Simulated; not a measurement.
AlBN$_{2}$:
```xyz
4
Lattice="2.8498 0.0000 0.0000 -1.4249 2.4680 0.0000 0.0000 0.0000 4.6647" Properties=species:S:1:pos:R:3 pbc="T T T"
B      0.0000     1.6454     0.0890
N      0.0000     1.6454     1.6056
Al     1.4249     0.8227     2.3356
N      1.4249     0.8227     4.2263
```

x, y and z are the axes in which the lattice vectors are written.

Problem. Give the proper piezoelectric stress tensor with relaxed ions from PBEsol (plane waves, PAW).

Solution. In C/m², rows x, y, z, Voigt columns; mesh uncertainty up to 0.00.
```
 0.00   0.00   0.00   0.00  -0.44   2.10
 2.10  -2.10   0.00  -0.44   0.00   0.00
-0.24  -0.24   0.59   0.00   0.00   0.00
```

The elastic tensor of the same run (GPa):

```
  434    162    114  -27.3    0.0    0.0
  162    434    114   27.3    0.0    0.0
  114    114    636    0.0    0.0    0.0
-27.3   27.3    0.0    118    0.0    0.0
  0.0    0.0    0.0    0.0    118  -27.3
  0.0    0.0    0.0    0.0  -27.3    136
```

Problem. Convert to strain constants d = e·S.

Solution. In pC/N:
```
 0.0   0.0   0.0   0.0  -0.1  15.4
 7.7  -7.7   0.0  -0.1   0.0   0.0
-0.6  -0.6   1.2   0.0   0.0   0.0
```

Space group P3m1. The start of the workflow was typed in or built on a structure type; neither database checked (COD, Materials Project) lists it. Its standing as an ambient phase is unchecked. Symmetry was held in the PBEsol relaxation; its stability against distortions is not shown here. Signs of piezoelectric constants follow the polarity of the cell as given.

Potentials: the earlier of the program's two PAW sets. The files were generated under PBE; for other functionals the program regenerates the frozen cores, and for LDA and PBEsol the local potential too.
